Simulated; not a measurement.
A: NaH (rock salt), a = b = c = 4.7915 Å, α = β = γ = 90.00°
B: Co (space group Fd-3m, Co on all sites of the cubic Laves phase MgCu2, 6 atoms per primitive cell), a = b = c = 6.409 Å, α = β = γ = 90.00°
C: Ag (fcc, Cu type), a = b = c = 4.0543 Å, α = β = γ = 90.00°
D: SnSe (rock salt), a = b = c = 5.9495 Å, α = β = γ = 90.00°
E: MgTe (zinc blende), a = b = c = 6.4385 Å, α = β = γ = 90.00°

Scan: energy against volume (even scaling of the relaxed cell, symmetry kept). One method and one kind of scan serve all of them; meshes and ranges differ. All were relaxed with their symmetry unable to fall. Relaxed Co ends ferromagnetic. Spin-orbit coupling is left out. This is one of several known forms of SnSe; the measured ambient cells at hand have space group No. 62. This structure of Co comes from the Materials Project and wasn't matched to a measured cell, so whether it has been observed is unchecked; the measured ambient cells at hand have space group No. 194 or 225. This structure of MgTe comes from the Materials Project and wasn't matched to a measured cell, so whether it has been observed is unchecked; the measured ambient cells at hand have space group No. 186. Other magnetic orders were not checked, so this need not be the ground state. (This holds for the magnetic or f-shell members.)

Order them by bulk modulus (fitted) (lowest first) at the level PBEsol (plane waves to 420 eV, PAW, scalar-relativistic).

A (24.0 GPa), E (36.2 GPa), D (55.7 GPa), C (118 GPa), B (215 GPa)

(A scan under strain: stresses follow from slopes of the energy per volume, elastic moduli from its curvatures.)
